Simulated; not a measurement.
Relaxed candidate structures of BN:

A. P6₃/mmc (No. 194), hP4; a = 2.504 Å, b = 2.504 Å, c = 7.123 Å, α = 90.00°, β = 90.00°, γ = 120.00°; N 2c (0.333, 0.667, 0.250); B 2b (0.000, 0.000, 0.250)

B. F-43m (No. 216), cF8, zinc blende type; a = 3.6057 Å, b = 3.6057 Å, c = 3.6057 Å, α = 90.00°, β = 90.00°, γ = 90.00°; N 4c (0.250, 0.250, 0.250); B 4a (0.000, 0.000, 0.000)

C. P6₃mc (No. 186), hP12, AFLOW prototype AB_hP12_186_a2b_a2b (B6, as in SiC); a = b = 2.5466 Å, c = 12.5294 Å, α = β = 90.00°, γ = 120.00°; B 2a (0.000, 0.000, 0.500); B 2b (0.333, 0.667, 0.167); B 2b (0.667, 0.333, 0.333); N 2a (0.000, 0.000, 0.126); N 2b (0.333, 0.667, 0.292); N 2b (0.667, 0.333, 0.458)

D. I4mm (No. 107), tI4; a = 2.369 Å, b = 2.369 Å, c = 4.030 Å, α = 90.00°, β = 90.00°, γ = 90.00°; B 2a (0.000, 0.000, 0.998); N 2a (0.000, 0.000, 0.375)

E. R3m, hexagonal axes (No. 160), hR6; a = b = 7.144 Å, c = 3.068 Å, α = β = 90.00°, γ = 120.00°; B 9b (0.551, 0.102, 0.233); N 9b (0.431, 0.216, 0.138)

Task: Order them by energy per atom (lowest first) at the level PBEsol (plane waves to 420 eV, PAW, scalar-relativistic).

Result: B (reference, the lowest of the structures calculated here), C (+0.004 eV/atom), A (+0.029 eV/atom), E (+0.291 eV/atom), D (+1.33 eV/atom)

Task: Give each candidate's band gap.

Result: No gap: D. A: 3.86 eV (no spin-orbit coupling); B: 4.30 eV (no spin-orbit coupling); C: 5.04 eV (no spin-orbit coupling); E: 2.83 eV (no spin-orbit coupling).

Probably no minimum, since a slightly shaken restart fell lower: I4mm, tI4 (by 1.33 eV/atom, to F-43m). 1 run with a doubtful electronic state, a coarser numerical grid, an end not at rest or a source that can't be used is left out. 5 generated cells of layers, chains or molecules, poorly bound without dispersion, are left out. Each run could gain symmetry but not lose that of its start, so entries can be saddle points. From databases, or of a type measured for this composition: F-43m, cF8, zinc blende type; the others are generated cells (placed on structure types, drawn at random, substituted or restacked) that were not matched to a known phase here. P6₃/mmc, hP4 has flat layers with boron above boron, unlike ordinary hexagonal BN of the same space group, where boron lies above nitrogen. Energies are at zero temperature and pressure, without zero-point motion. Each cell has its own k-point mesh; energy differences are given only to the digits this allows. No spin polarisation in the result. Without a van der Waals term the distances between weakly bound units are poorly fixed. Gaps of cells over 8 atoms come from the SCF mesh and high-symmetry points alone.
